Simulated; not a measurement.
Energy against volume for PbS (rock salt)

PbS (rock salt)

```xyz
2
Lattice="0.0000 2.9514 2.9514 2.9514 0.0000 2.9514 2.9514 2.9514 0.0000" Properties=species:S:1:pos:R:3 pbc="T T T"
Pb     0.0000     0.0000     0.0000
S      2.9514     2.9514     2.9514
```

E(V) scan at fixed shape, V₀ the volume above. Symmetry pins the atoms to their sites.

Calculation: PBEsol (plane waves to 420 eV, PAW, scalar-relativistic). k mesh 10×10×10 (Γ-centred), Fermi-Dirac smearing 0.05 eV. E stands for the smeared free energy. Compression counts positive. PbS was relaxed with its symmetry unable to fall. Spin-orbit coupling is left out, though Pb is heavy. The PAW data are the program's earlier set. The relaxation of PbS began in Pnma and ended in this group. The zero of ΔE is the relaxed starting cell.

```
V (Å³/atom)  ΔE (kJ/mol of atoms)  P (GPa)
-----------  --------------------  -------
23.137                       5.53     7.83
23.651                       3.41     5.91
24.166                       1.85     4.19
24.680                       0.79     2.65
25.194                       0.19     1.26
25.708                       0.00     0.00
26.222                       0.18    -1.13
26.736                       0.69    -2.16
27.251                       1.50    -3.08
27.765                       2.59    -3.90
28.279                       3.91    -4.65
```

Key numbers:

The pressure at the smallest volume is 7.83 GPa and the energy cost of the largest compression is 57.3 meV/atom. The energy cost of the largest expansion is 40.5 meV/atom, the bulk modulus B₀ (third-order Birch-Murnaghan fit) is 59.6 GPa and the pressure derivative B₀′ (fit) is 4.2. The equilibrium volume of the fit comes out as 25.71 Å³/atom and the pressure for 5 % compression (fit) is 3.4 GPa.

(A scan under strain: stresses follow from slopes of the energy per volume, elastic moduli from its curvatures.)
